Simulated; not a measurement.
WS:
```
WS
1.0
    3.07869     0.00000     0.00000
   -1.53935     2.66623     0.00000
    0.00000     0.00000     3.42474
W S
1 1
Direct
  0.00000   0.00000   0.00000
  0.33333   0.66667   0.50000
```

Relaxed with PBEsol. Special points in fractions of this cell's reciprocal vectors: Γ (0.000, 0.000, 0.000); M (0.500, 0.000, 0.000); K (0.333, 0.333, 0.000); A (0.000, 0.000, 0.500); L (0.500, 0.000, 0.500); H (0.333, 0.333, 0.500).

Question: List the band energies nearest the Fermi level at these points for DFT-PBEsol with spin–orbit coupling with PAW potentials.

Answer: In eV from the Fermi level; about four levels below and three above (degenerate sets whole), none deeper than 8.9 eV; points with the same levels are listed once.

| k | below | above |
|---|---|---|
| Γ | -4.51 -4.51 -4.32 -4.32 | 0.05 0.05 0.36 0.36 |
| M | -3.72 -3.72 -0.92 -0.92 | 1.85 1.85 2.44 2.44 |
| K | -1.13 -0.81 -0.70 -0.52 | 0.87 0.91 5.52 |
| A | -1.83 -1.83 -0.92 -0.92 | 1.17 1.17 1.35 1.35 |
| L | -5.94 -5.94 -2.84 -2.84 | 0.57 0.57 1.74 1.74 |
| H | -6.34 -6.28 -2.40 -2.32 | 0.63 0.69 1.92 |

Space group P-6m2. The start of the workflow was typed in or built on a structure type; neither database checked (COD, Materials Project) lists it. Whether it is the stable phase at ambient conditions was not checked. Symmetry was held in the PBEsol relaxation; of distortions, only those at the zone centre were tested. The workflow began spin-polarised and lost its moments.

Potentials: the earlier of the program's two PAW sets. The files were generated under PBE; for other functionals the program regenerates the frozen cores, and for LDA and PBEsol the local potential too.
